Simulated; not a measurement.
YOF in space group R-3m (No. 166; Y on 6c, F on 6c, O on 6c) under volume change, PBE (plane waves, PAW), shape and atoms relaxed at each volume.

| V (Å³/atom) | E − E(relaxed) (meV/atom) | P (GPa) | gap on the k-mesh (eV) |
|---|---|---|---|
| 12.205 | 52.7 | 15.29 | 5.14 |
| 12.607 | 22.0 | 9.31 | 5.09 |
| 13.010 | 5.2 | 4.25 | 5.04 |
| 13.412 | 0.0 | 0.00 | 4.98 |
| 13.815 | 4.5 | -3.51 | 4.93 |
| 14.217 | 16.8 | -6.20 | 4.90 |
| 14.619 | 34.4 | -7.38 | 4.91 |

Q: What does a third-order Birch–Murnaghan fit to all seven pressures give for V₀, B₀ and B′?

A: V₀ = 13.41 Å³/atom, B₀ = 121 GPa, B′ = 6.7. The fit is poor in expansion: the crystal stretches mostly along c and the tension levels off, which pulls B₀ down and B′ up. Both values depend on the volume range, and a fit to the compressed side alone would give a stiffer crystal with a smaller B′.

The workflow started from an entry of the Crystallography Open Database (COD). Its standing as an ambient phase is unchecked. The PBE relaxation kept the symmetry of its start; whether a distortion lowers the energy is not shown. The run is not spin-polarised. Spin–orbit coupling is left out wherever it is not named.

Potentials: the later of the program's two PAW sets.
